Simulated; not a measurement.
zincblende-structured FrBr

The computed numbers are results of r²SCAN, scalar-relativistic (no spin polarisation) in a plane-wave PAW code at 600 eV, Γ-centred 6×6×6 mesh, 0.05 eV Gaussian smearing. The datasets are the program's generated set soft_2.

```
CELL_PARAMETERS angstrom
0.00000 4.16596 4.16596
4.16596 0.00000 4.16596
4.16596 4.16596 0.00000
ATOMIC_POSITIONS crystal
Fr 0.00000 0.00000 0.00000
Br 0.25000 0.25000 0.25000
```

The structure was built from a prototype; whether the compound forms in it isn't claimed.

Cell and atoms are those of this level's equilibrium.

Elastic constants come from the stress of slightly strained cells with relaxed atoms, in GPa, Voigt order xx, yy, zz, yz, xz, xy in the Cartesian frame of the vectors above.

```
7.32 7.10 7.10 0.00 0.00 0.00
7.10 7.32 7.10 0.00 0.00 0.00
7.10 7.10 7.32 0.00 0.00 0.00
0.00 0.00 0.00 1.07 0.00 0.00
0.00 0.00 0.00 0.00 1.07 0.00
0.00 0.00 0.00 0.00 0.00 1.07
```

Q: Work out the Voigt, Reuss and Hill moduli.

A: Voigt: K = (C11 + C22 + C33 + 2(C12 + C13 + C23))/9 = 7.2 GPa, G = (C11 + C22 + C33 − C12 − C13 − C23 + 3(C44 + C55 + C66))/15 = 0.7 GPa. Reuss, from the compliances S = C⁻¹: K = 7.2 GPa, G = 0.2 GPa. Hill means: K = 7.2 GPa, G = 0.5 GPa.

Q: And Young's modulus, Poisson's ratio, Pugh's ratio and the anisotropy?

A: E = 9KG/(3K + G) = 1.4 GPa, ν = (3K − 2G)/(6K + 2G) = 0.47, K/G = 15.52 (large because the crystal is close to a shear instability, so Pugh's rule says nothing here), universal anisotropy index 5G_V/G_R + K_V/K_R − 6 = 9.4. The eigenvalues of C are 0.2, 0.2, 1.1, 1.1, 1.1, 22 GPa, all positive, but the least is small beside K: G and all that follows from it hang on a small difference and are uncertain.

Voigt's and Reuss's shear moduli differ by over a factor of two, so their mean gives no reliable sound velocity or Debye temperature.

The equation of state, an independent route, gives B0 = 7.2 GPa, against 7.2 GPa here.

It took of the order of 5 core-minutes on a shared host.

 Scalar-relativistic only: spin–orbit splittings of the heavy atoms' levels are missing.
